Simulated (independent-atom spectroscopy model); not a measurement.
Calculated for a thin film: kinematic factor at the mean atomic weight, Rutherford cross section in the laboratory frame with L'Ecuyer screening, area = atoms × cross section. Energy loss, isotope splitting and nuclear resonances are left out, resolution is ideal, and atoms about as light as the ion give no peak. Conditions: 3 MeV ⁷Li ions, scattering angle 165°.

**Question.** Which composition gives this spectrum?

```tsv
energy (keV)	relative intensity
653	10.0
2216	36.7
2531	100.0
```

In this model the signal per atom, relative to the largest, is 0.0142 for the peak at 653, 0.367 for the peak at 2216, 1.00 for the peak at 2531.

A. DyZrF₇
B. Dy₂ZrF₁₄
C. Dy₂ZrF₅
D. Dy₂Zr₃F₉

**Answer.** A. Assignments: 653 F, 2216 Zr, 2531 Dy. Intensity over signal per atom gives F 10.0/0.0142 ≈ 700, Zr 36.7/0.367 ≈ 100, Dy 100.0/1.00 ≈ 100, in the ratio 7 : 1 : 1.
